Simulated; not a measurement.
Given:

HfS₂:
Space group P-3m1 (No. 164); a = b = 3.6373 Å, c = 5.9635 Å, α = β = 90.00°, γ = 120.00°

```tsv
atom	site	symmetry	x	y	z
Hf	1a	-3m.	0.0000	0.0000	0.0000
S	2d	3m.	0.3333	0.6667	0.2405
```

This is the r²SCAN+D4-relaxed structure.

Q: All from DFT-r²SCAN+D4 with PAW potentials, unless another level is named. Predict the formation energy from the elements (no fitted shifts).

A: -175 kJ/mol of atoms.

Q: Give the band gap.

A: 1.43 eV (indirect).

Q: Predict the electron effective mass.

A: 0.27, 1.2, 3.0 mₑ (principal values).

Q: And the hole effective mass?

A: 0.35, 1.3, 27 mₑ (principal values).

Q: Give the gap with spin–orbit coupling.

A: 1.42 eV.

Q: What about the conduction-band minimum?

A: at L (3 equivalent valleys).

The cell was relaxed with r²SCAN+D4 under the symmetry of its start. The run is not spin-polarised. The references are the lowest solids computed at this level, not always the standard phases. Scalar-relativistic: spin–orbit coupling is off unless named, which matters more the heavier the elements.

Potentials: the later of the program's two PAW sets.
